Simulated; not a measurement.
# Settings compared: Na$_{3}$SiSe$_{4}$

Run with:

```bash
dft run input.yaml --threads 1 --pin off --max-ram 2560MiB --backend cpu --events-out ev --progress --plain --runs-dir out
```

Input:

```yaml
crystal:
  lattice:
    - [-3.697086, 3.697086, 3.697086]
    - [3.697086, -3.697086, 3.697086]
    - [3.697086, 3.697086, -3.697086]
  atoms:
    - { symbol: Si, position: [0.0, 0.0, 0.0] }
    - { symbol: Se, position: [0.3804, 0.3804, 0.3804] }
    - { symbol: Se, position: [0.6196, 0.0, 0.0] }
    - { symbol: Se, position: [0.0, 0.0, 0.6196] }
    - { symbol: Se, position: [0.0, 0.6196, 0.0] }
    - { symbol: Na, position: [0.0, 0.5, 0.5] }
    - { symbol: Na, position: [0.5, 0.0, 0.5] }
    - { symbol: Na, position: [0.5, 0.5, 0.0] }
  symmetry: { tolerance: 0.0003 }
kpoints:
  mp_grid: { grid: [4, 4, 4], shift: [0, 0, 0] }
magnetization:
  spin_polarized: false
scf:
  occupations: { method: fermi_dirac }
hamiltonian:
  pseudopotentials: { kind: paw }
  xc: pbe
basis:
  ecutwfc: 420
output:
  forces: true
  stress: true
  eigenvalues: true
```

Origin of the cell: a known structure type with other elements, at an estimated volume, so it need not be a known compound.

The smearing width isn't typed, so it takes its default of 0.1 eV.

Output of this run (shortened):

```
SCF iter   1: F=—  HF=-26977.474897 eV  Δρ=7.27e-4  dr2=1.07e-3  defer=3
SCF iter   2: F=—  HF=-26977.474547 eV  Δρ=4.14e-4  dr2=3.01e-4  defer=3
SCF iter   3: F=—  HF=-26977.474434 eV  Δρ=9.53e-5  dr2=3.34e-5  defer=3
SCF iter   4: F=—  HF=-26977.474484 eV  Δρ=4.21e-5  dr2=4.48e-6  defer=3
SCF iter   5: F=—  HF=-26977.474483 eV  Δρ=1.11e-5  dr2=1.56e-7  defer=3
SCF iter   6: F=-26977.474483 eV  HF=-26977.474483 eV  Δρ=3.39e-6  dr2=2.10e-8
SCF 1 converged in 6 iterations: F = -26977.474483 eV  dr2 = 2.10e-8
SCF converged after 6 iterations
Free energy (F): -26977.474483 eV
Harris-Foulkes:  -26977.474483 eV  (|F-HF|=3.72e-9)
Internal energy: -26977.301447 eV  (E = F + TS)
E sigma→0 (E₀):  -26977.387965 eV
Entropy (-TS):   -0.173036 eV (-21.629 meV/atom)
Fermi energy:    4.491702 eV
--- Per-component energies (eV) ---
  E_band       = -2289.307340
  E_kinetic    = 872.058681
  E_local      = -14170.194812  (includes V_loc(G=0)·N_el)
  E_nonlocal   = -2013.633998
  E_hartree    = 6428.292396
  E_xc         = -587.418623
  E_vxc        = -587.602282  (∫ρ·V_xc dr)
  E_paw        = -8947.153157  (= ΣΔE_a)
  E_vpaw       = 753.489756  (= ΣTr[D̂ρ^β])
  E_aug_tail   = -0.002479  (compensation charges beyond the density's cutoff)
  E_ewald      = -8559.249456
  E_smearing   = -0.173036  (= −TS)
  Σ components = -26977.474483   (vs F -26977.474483, Δ=0.00e0)
--- Forces (eV/Å), atoms counted from 1 ---
  atom   1  Si    -0.000000     0.000000     0.000000
  atom   2  Se    -0.674451    -0.674451    -0.674451
  atom   3  Se    -0.674451     0.674451     0.674451
  atom   4  Se     0.674451     0.674451    -0.674451
  atom   5  Se     0.674451    -0.674451     0.674451
  atom   6  Na     0.000000     0.000000    -0.000000
  atom   7  Na     0.000000     0.000000     0.000000
  atom   8  Na     0.000000    -0.000000     0.000000
  max |Σ_I F_I| component: 2.24e-16 eV/Å
--- Stress (GPa, compression-positive) ---
       -3.077758       0.000000      -0.000000
        0.000000      -3.077758       0.000000
        0.000000       0.000000      -3.077758
  P = ⅓ Tr σ = -3.0778 GPa (-30.778 kbar)
```

The same input was run again with these changes:

1. `accuracy` default → high
2. `scf.n_extra_bands` default → 2; `scf.convergence.dr2_threshold` default → 1.0e-05; `scf.occupations.method` fermi_dirac → tetrahedron
3. `basis.ecutrho_ratio` default → 12; `basis.ecutwfc` 420 → "500 eV"
4. `scf.occupations.method` fermi_dirac → tetrahedron_uncorrected; `scf.convergence.dr2_threshold` default → 0.0001; `basis.ecutwfc` 420 → "250 eV"

```tsv
run	end	SCF iterations	P (GPa)	max force component (eV/Å)	moment (μB)	ΔE(σ→0) (meV/atom)
base	converged	6	-3.08	0.674	–	0
1	converged	9	-3.08	0.674	–	0.00
2	converged	5	-3.16	0.671	–	0.48
3	converged	6	-3.08	0.675	–	-0.33
4	converged	6	-3.00	0.659	–	378.92
```

Energies are compared only where functional, datasets, charge and starting cell are the same.

Not properties of the system: run 4 (too coarse or loose: `scf.convergence.dr2_threshold` = 0.0001, `basis.ecutwfc` = "250 eV").

Caveats of the base run: no moments, though an odd count or open d shells may carry them; the k mesh is coarse if the cell is a metal.

Run 2: forces and stress under tetrahedra may miss the slope of the energy; the SCF threshold is loose for forces.
Run 4: the SCF threshold is loose for forces; the cutoff lies below the datasets' advice.

The base run took 4.2 s on 1 thread of Intel(R) Xeon(R) Platinum 8488C (Sapphire Rapids) (shared host), peak memory 0.56 GiB, from the program's own first density.
